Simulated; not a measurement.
Input:

TePt (CsCl type, Pm-3m), a = b = c = 3.392 Å, α = β = γ = 90.00°.

This is the PBEsol-relaxed structure.

### Question
All from DFT-PBEsol with PAW potentials, unless another level is named. Predict the highest zone-centre frequency.

### Answer
5.2 meV.

### Question
Give the bulk modulus (Birch–Murnaghan fit).

### Answer
147 GPa.

The start of the workflow was typed in or built on a structure type; neither database checked (COD, Materials Project) lists it. COD files the formula under space group No. 166, 194. Whether it is the stable phase at ambient conditions was not checked. Symmetry was held in the PBEsol relaxation; its stability against distortions is not shown here. No spin polarisation was allowed. Scalar-relativistic: spin–orbit coupling is off unless named, which matters more the heavier the elements.

Potentials: the earlier of the program's two PAW sets. The files were generated under PBE; for other functionals the program regenerates the frozen cores, and for LDA and PBEsol the local potential too.
